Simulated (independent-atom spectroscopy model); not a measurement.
## X-ray reflectivity of BN / Si

Simulated: specular X-ray reflectivity by Parratt recursion with Névot-Croce roughness and Henke factors; no beam divergence or background; θ is the grazing angle of incidence, not 2θ. Photon energy 8047.8 eV; layers from the top.

```
layer  density (g/cm³)  thickness (nm)  roughness of its top (nm)
   BN             1.96            32.2                       0.22
   Si             2.33       substrate                       0.44
```

| θ (°) | log₁₀ R |
| --- | --- |
| 0.08 | 0.00 |
| 0.11 | 0.00 |
| 0.14 | 0.00 |
| 0.17 | 0.00 |
| 0.2 | -0.01 |
| 0.23 | -0.58 |
| 0.26 | -1.12 |
| 0.29 | -2.01 |
| 0.32 | -1.70 |
| 0.35 | -1.80 |
| 0.38 | -2.30 |
| 0.41 | -2.56 |
| 0.44 | -2.34 |
| 0.47 | -2.42 |
| 0.5 | -2.81 |
| 0.53 | -3.07 |
| 0.56 | -2.86 |
| 0.59 | -2.85 |
| 0.62 | -3.13 |
| 0.65 | -3.47 |
| 0.68 | -3.32 |
| 0.71 | -3.21 |
| 0.74 | -3.37 |
| 0.77 | -3.72 |
| 0.8 | -3.74 |
| 0.83 | -3.55 |
| 0.86 | -3.58 |
| 0.89 | -3.86 |
| 0.92 | -4.08 |
| 0.95 | -3.90 |
| 0.98 | -3.81 |
| 1.01 | -3.97 |
| 1.04 | -4.28 |
| 1.07 | -4.25 |
| 1.1 | -4.07 |
| 1.13 | -4.11 |
| 1.16 | -4.36 |
| 1.19 | -4.54 |
| 1.22 | -4.37 |
| 1.25 | -4.28 |
| 1.28 | -4.43 |
| 1.31 | -4.69 |
| 1.34 | -4.67 |
| 1.37 | -4.50 |
| 1.4 | -4.53 |
| 1.43 | -4.75 |
| 1.46 | -4.91 |
| 1.49 | -4.76 |
| 1.52 | -4.68 |
| 1.55 | -4.79 |
| 1.58 | -5.03 |
| 1.61 | -5.02 |
| 1.64 | -4.87 |
| 1.67 | -4.88 |
| 1.7 | -5.07 |
| 1.73 | -5.22 |
| 1.76 | -5.11 |
| 1.79 | -5.02 |
| 1.82 | -5.11 |
| 1.85 | -5.32 |

The reflectivity stays below one half from 0.23° on. Away from its ends the grid shows 12 minima deeper than 0.02 in log₁₀ R, and log₁₀ R is -5.3 at 1.85°.
